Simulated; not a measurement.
Input:

LaMg₃:
Space group Fm-3m (No. 225); a = b = c = 7.5093 Å, α = β = γ = 90.00°

```
atom  site  symmetry       x       y       z
----  ----  --------  ------  ------  ------
La      4a      m-3m  0.0000  0.0000  0.0000
Mg      4b      m-3m  0.5000  0.5000  0.5000
Mg      8c      -43m  0.2500  0.2500  0.2500
```
(The calculation used a cell of 4 atoms; values per cell refer to that cell.)

This is the PBE-relaxed structure.

Q: All from DFT-PBE with PAW potentials, unless another level is named. Give the density of states at the Fermi level.

A: 0.56 states/eV per atom (mean over ±0.08 eV).

Q: Give the formation energy from the elements (no fitted shifts).

A: -134 meV/atom.

The first step of the workflow began from a Materials Project structure, measured or hypothetical; the Crystallography Open Database files this formula in space group No. 225, but the cells were not matched. Its standing as an ambient phase is unchecked. The PBE relaxation kept the symmetry of its start; its stability against distortions is not shown here. The references are the lowest solids computed at this level, not always the standard phases. Spin–orbit coupling is left out wherever it is not named.

Potentials: the later of the program's two PAW sets.
